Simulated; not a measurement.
HgO (space group P3_121)

```cif
data_Hg3O3
_chemical_formula_sum 'Hg3 O3'
_space_group_name_H-M_alt 'P3121'
_space_group_IT_number 152
_space_group_name_Hall 'P 31 2"'
_cell_length_a 3.63084
_cell_length_b 3.63084
_cell_length_c 8.82081
_cell_angle_alpha 90.000
_cell_angle_beta 90.000
_cell_angle_gamma 120.000
loop_
_atom_site_label
_atom_site_type_symbol
_atom_site_symmetry_multiplicity
_atom_site_Wyckoff_symbol
_atom_site_fract_x
_atom_site_fract_y
_atom_site_fract_z
_atom_site_occupancy
Hg1 Hg 3 b 0.23028 0.23028 0.50000 1
O1 O 3 a 0.55388 0.55388 0.00000 1
```

The relaxed cell is deformed in two ways at once: its volume V is scaled, and at that volume it is stretched along z (the c axis of the conventional cell) so that c/a changes. Fractional atomic positions are held.

The numbers are results of r2SCAN (plane waves to 500 eV, PAW, scalar-relativistic), not measurements. k mesh 10×10×4 (Γ-centred), Fermi-Dirac smearing 0.05 eV. E stands for the smeared free energy. As the atoms are clamped, bonds stretch with the cell, which overstates energies and stresses. HgO was relaxed with its symmetry unable to fall. Spin-orbit coupling is left out, though Hg is heavy. This structure of HgO comes from the Materials Project and wasn't matched to a measured cell, so whether it has been observed is unchecked; the measured ambient cells at hand have space group No. 62. ΔE is measured from the relaxed starting cell.

```csv
ΔE (eV/atom),V/V₀ = 0.920,V/V₀ = 0.947,V/V₀ = 0.973,V/V₀ = 1.000,V/V₀ = 1.027,V/V₀ = 1.053,V/V₀ = 1.080
(c/a)/(c/a)₀ = 0.960,0.0602,?,0.0123,0.0036,0.0031,0.0096,0.0221
(c/a)/(c/a)₀ = 0.973,0.0532,0.0254,0.0088,0.0016,0.0025,0.0103,0.0240
(c/a)/(c/a)₀ = 0.987,0.0469,0.0210,0.0061,0.0004,0.0027,0.0118,0.0266
(c/a)/(c/a)₀ = 1.000,0.0414,0.0174,0.0041,0.0000,0.0037,?,0.0301
(c/a)/(c/a)₀ = 1.013,0.0367,0.0146,0.0030,0.0004,0.0055,0.0171,0.0343
(c/a)/(c/a)₀ = 1.027,0.0328,0.0125,0.0027,0.0016,0.0081,0.0210,0.0394
(c/a)/(c/a)₀ = 1.040,0.0298,?,0.0032,0.0036,?,0.0257,0.0452
```

### Question
Fill in the missing entries.

### Answer

- (c/a)/(c/a)₀ = 0.960, V/V₀ = 0.947: 0.0307
- (c/a)/(c/a)₀ = 1.000, V/V₀ = 1.053: 0.0141
- (c/a)/(c/a)₀ = 1.040, V/V₀ = 0.947: 0.0114
- (c/a)/(c/a)₀ = 1.040, V/V₀ = 1.027: 0.0115

(Under strain, the slope of the energy per volume gives the stress and its curvature an elastic modulus.)
